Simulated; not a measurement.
NbP (NbAs type, space group I4_1md)

```
NbP
1.0
   -1.66024     1.66024     5.64375
    1.66024    -1.66024     5.64375
    1.66024     1.66024    -5.64375
Nb P
2 2
Direct
  0.99913   0.99913   0.00000
  0.74913   0.24913   0.50000
  0.41687   0.41687   0.00000
  0.16687   0.66687   0.50000
```

Equation-of-state scan: isotropic scaling of the cell above, V₀ being its volume. The atoms relax within the cell's symmetry.

Computed with PBEsol (plane waves to 420 eV, PAW, scalar-relativistic). k mesh 20×20×20 (Γ-centred), Fermi-Dirac smearing 0.05 eV. The energy includes the smearing's −TS. Compression counts positive. With the shape held, the modulus is that of even scaling; a crystal free to change shape is softer. At this level the bands of NbP touch or barely overlap. NbP is run without spin polarisation. NbP was placed on the NbAs prototype, the structure it is known to take. NbP was relaxed with its symmetry unable to fall. The zero of ΔE is the relaxed starting cell. The last digit holds for this mesh only.

| V (Å³/atom) | ΔE (meV/atom) |
|---|---|
| 14.623 | 39.9 |
| 14.779 | withheld |
| 14.934 | 17.1 |
| 15.090 | 9.4 |
| 15.245 | 4.1 |
| 15.401 | 1.0 |
| 15.556 | 0.0 |
| 15.712 | 1.0 |
| 15.868 | 3.8 |
| 16.023 | 8.5 |
| 16.179 | 14.9 |
| 16.334 | 22.8 |
| 16.490 | 32.3 |

Question: Fit a third-order Birch-Murnaghan form (E₀, V₀, B₀, B₀′ free) to the given rows and predict ΔE at V = 14.779.

Answer: Least squares on the 12 given rows: ΔE = E₀ + (9V₀B₀/16)·y²·[2 + (B₀′ − 4)y], y = (V₀/V)^(2/3) − 1, with V₀ = 15.556 Å³/atom, B₀ = 204.8 GPa (160.2 GPa = 1 eV/Å³; the term in eV is multiplied by 1000), B₀′ = 4.33, E₀ = -0.01 meV/atom; root-mean-square residual 0.02 meV/atom. At 14.779 the fit gives 27.2 meV/atom; the calculation gives 27.2 meV/atom, the same to the digits shown. For the pressure the fit gives 11.7 GPa against the computed 11.7 GPa.

(A scan under strain: stresses follow from slopes of the energy per volume, elastic moduli from its curvatures.)
